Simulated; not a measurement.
Input file for the unnamed code:

Unnamed-code input:
```yaml
crystal:
  lattice:
    - [3.3099999625, 0.0, 0.0]
    - [-1.6549999813, 2.8665440541, 0.0]
    - [0.0, 0.0, 5.27614]
  atoms:
    - { symbol: Sc, position: [0.3333333333, 0.6666666667, 0.75] }
    - { symbol: Sc, position: [0.6666666667, 0.3333333333, 0.25] }
kpoints:
  mp_grid: { grid: [11, 11, 6] }
hamiltonian:
  xc: r2scan
  dispersion: d4
  pseudopotentials: { kind: paw }
scf:
  occupations: { method: gaussian, width: 0.1 }
relax:
  f_tol: 0.02
  max_steps: 150
  cell: {}
output: { eigenvalues: true }
```

Output (shortened):

```
Relaxation: its limit of steps is 150 (relax.max_steps)
Pseudopotentials: kind: paw
Pseudopotential: Sc, paw, valence charge 11
Functional definition: r2SCAN
Crystal: 2 atoms, lattice volume = 50.061 Å³
Basis set: ecut = 500 eV, 1255 PW (Γ), exchange–correlation on 100×100×160 points (64 copies of the dense FFT grid, shifted against one another)
Bands: 15, of which v1, the nominal top of the filled ones, is band 11 counted from 1 (10 counted from 0)
Symmetry: 24 space group operations
Space group: P63/mmc (ITA 194), of the structure as read, at distance tolerance 3.7e-5 Å
k-points: 64 of 726
PAW frozen core: Sc, regenerated for the run's functional
Initial wavefunctions: pseudopotential atomic-orbital guess
Eigensolver: davidson
Functional: x = r2scan, c = r2scan; τ floored in thin density (d = 2e-4 eV/Å³)
all-band conjugate gradients solve this SCF's bands
SCF 1 converged in 6 iterations: F = -4281.321696 eV  dr2 = 4.22e-9
relax step   1: F+E_penalty+E_count = -4281.32169628 eV  Δ(F+E_penalty+E_count) = +0.000e0 eV  max|allowed force component| = 6.476e-17 eV/Å  Δτ_max = 0.0000 Å  P = -0.700 GPa  Ω = 50.061 Å³  (6 SCF iters, dr2 threshold 1.00e-7 eV, accepted)
density extrapolation: transplant  |δρ|_rms = 1.809e-2 e/Å³  SAD shift = 1.686e-2 e/Å³
Crystal: 2 atoms, lattice volume = 49.253 Å³
Basis set: ecut = 500 eV, 1243 PW (Γ), exchange–correlation on 100×100×160 points (64 copies of the dense FFT grid, shifted against one another)
Initial density: handed on by an earlier stage of this run
Initial wavefunctions: those handed on with the density
SCF 2 converged in 5 iterations: F = -4281.326986 eV  dr2 = 7.38e-8
relax step   2: F+E_penalty+E_count = -4281.32698612 eV  Δ(F+E_penalty+E_count) = -5.290e-3 eV  max|allowed force component| = 8.789e-17 eV/Å  Δτ_max = 0.0000 Å  P = +0.119 GPa  Ω = 49.253 Å³  energy of the carried Pulay correction = +4.720e-4 eV  (5 SCF …
density extrapolation: transplant  |δρ|_rms = 1.812e-2 e/Å³  SAD shift = 5.497e-3 e/Å³
Crystal: 2 atoms, lattice volume = 49.359 Å³
SCF 3 converged in 4 iterations: F = -4281.327255 eV  dr2 = 1.38e-7
relax step   3: F+E_penalty+E_count = -4281.32725500 eV  Δ(F+E_penalty+E_count) = -2.689e-4 eV  max|allowed force component| = 1.295e-16 eV/Å  Δτ_max = 0.0000 Å  P = -0.037 GPa  Ω = 49.359 Å³  energy of the carried Pulay correction = +4.118e-4 eV  (4 SCF …
density extrapolation: transplant  |δρ|_rms = 1.809e-2 e/Å³  SAD shift = 1.060e-3 e/Å³
Crystal: 2 atoms, lattice volume = 49.332 Å³
SCF 4 converged in 4 iterations: F = -4281.327290 eV  dr2 = 6.50e-9
relax step   4: F+E_penalty+E_count = -4281.32728953 eV  Δ(F+E_penalty+E_count) = -3.453e-5 eV  max|allowed force component| = 1.295e-16 eV/Å  Δτ_max = 0.0000 Å  P = -0.001 GPa  Ω = 49.332 Å³  energy of the carried Pulay correction = +4.273e-4 eV  (4 SCF …
Crystal: 2 atoms, lattice volume = 49.332 Å³
Initial wavefunctions: pseudopotential atomic-orbital guess (no wavefunctions were taken with the density)
SCF 5 converged in 5 iterations: F = -4281.326908 eV  dr2 = 2.94e-12
relax step   5: F+E_penalty+E_count = -4281.32690769 eV  Δ(F+E_penalty+E_count) = +3.818e-4 eV  max|allowed force component| = 1.156e-16 eV/Å  Δτ_max = 0.0000 Å  P = -0.005 GPa  Ω = 49.332 Å³  stress off target by 1.53e-2 GPa  SCF on the basis re-selected at …
SCF converged after 5 iterations
Stability not checked: this state was not tested for a lower state beside it, because too few of the mixer's solves of this state at the end of the SCF gave a …
Free energy (F): -4281.326908 eV
Harris-Foulkes:  -4281.326908 eV  (|F-HF|=9.09e-12)
Internal energy: -4281.307632 eV  (E = F + TS)
E sigma→0 (E₀):  -4281.317270 eV
Entropy (-TS):   -0.019275 eV (-9.638 meV/atom)
Fermi energy:    9.274587 eV
--- Per-component energies (eV) ---
  E_band       = -359.931499
  E_kinetic    = 520.187832
  E_local      = -1680.062391  (includes V_loc(G=0)·N_el)
  E_nonlocal   = 163.706510
  E_hartree    = 571.309599
  E_xc         = -199.754322
  E_vxc        = -282.320586  (∫ρ·V_xc dr)
  E_paw        = -1927.860885  (= ΣΔE_a)
  E_vpaw       = -242.676250  (= ΣTr[D̂ρ^β])
  E_aug_tail   = 0.000010  (compensation charges beyond the density's cutoff)
  E_vtau       = 18.614222  (kinetic-family band-sum trace: ∫τ·v_τ [+ j·A + Jᵃ·Aᵃ] dr)
  E_ewald      = -1728.181127
  E_disp       = -0.175877  (pairwise vdW)
  E_core_change = -0.476984  (= ΣΔE_core)
  E_smearing   = -0.019275  (= −TS)
  E_closure    = 0.000000  (closes the sum)
  Σ components = -4281.326908   (vs F -4281.326908, Δ=0.00e0)
--- Forces (eV/Å), atoms counted from 1 ---
  atom   1  Sc     0.00000000     0.00000000     0.00000000
  atom   2  Sc     0.00000000     0.00000000     0.00000000
  max |Σ_I F_I| component: 6.48e-17 eV/Å
--- Stress (GPa, compression-positive) ---
        0.000103       0.000000       0.000000
        0.000000       0.000103       0.000000
        0.000000       0.000000      -0.015259
  P = ⅓ Tr σ = -0.0050 GPa (-0.050 kbar)
  The stress holds the Pulay correction. Without it, at fixed plane waves, as pw.x and ABINIT print it: P = -0.0982 GPa
  The stress includes an estimate of the error left by incomplete SCF convergence (largest component  0.0000 GPa …
--- Band table (eV; the first three rows and the last of 64) ---
  k-point 0: bands = ["-42.2781", "-42.2051", "-20.1232", "-19.7639", "-19.7639", "-19.6968", "-19.6968", "-19.6754", "3.7892", "7.5894", "9.7337", "11.0745", "11.0745", "11.3541", "11.5576"]
  k-point 1: bands = ["-42.2733", "-42.2100", "-20.0942", "-19.7594", "-19.7594", "-19.7065", "-19.7013", "-19.7013", "3.9854", "7.2609", "9.7508", "10.9897", "10.9897", "11.2169", "11.4384"]
  k-point 2: bands = ["-42.2600", "-42.2234", "-20.0143", "-19.7906", "-19.7471", "-19.7471", "-19.7136", "-19.7136", "4.5511", "6.4118", "9.9582", "10.8492", "10.9212", "10.9212", "11.1948"]
  k-point 63: bands = ["-42.2045", "-42.2045", "-20.0312", "-20.0312", "-19.9043", "-19.9043", "-19.7478", "-19.7478", "8.6322", "8.6322", "9.3698", "9.3698", "9.5469", "9.5469", "11.9113"]
  band table: 15 of 15 bands, residual norms ≤ 1.0e-3 eV
--- Relaxed structure (4 steps of the walk, 4 accepted, 1 SCFs on fresh bases) ---
  F+E_penalty+E_count = -4281.32690769 eV   max|allowed force component| = 1.156e-16 eV/Å   (the final SCF, on the basis selected at the relaxed cell)
to start a new deck from the relaxed geometry:
  cell:  # Å, volume = 49.3321 Å³
    - [3.3191281222622693, 2.8947211231776072e-11, 0.0]
    - [-1.6595640611562037, 2.8744492722799944, 0.0]
    - [0.0, 0.0, 5.170722443535906]
  atoms:
    - { symbol: Sc, position: [0.3333333333333333, 0.6666666666666667, 0.7499999999999999] }
    - { symbol: Sc, position: [0.6666666666666666, 0.33333333333333337, 0.24999999999999997] }
```

Space group P6_3/mmc (hcp (Mg type)). The r²SCAN+D4 relaxation kept the symmetry of its start. The run is not spin-polarised. The pairwise dispersion correction was not fitted to metals.

Potentials: the later of the program's two PAW sets.

The unnamed code is a plane-wave DFT program.
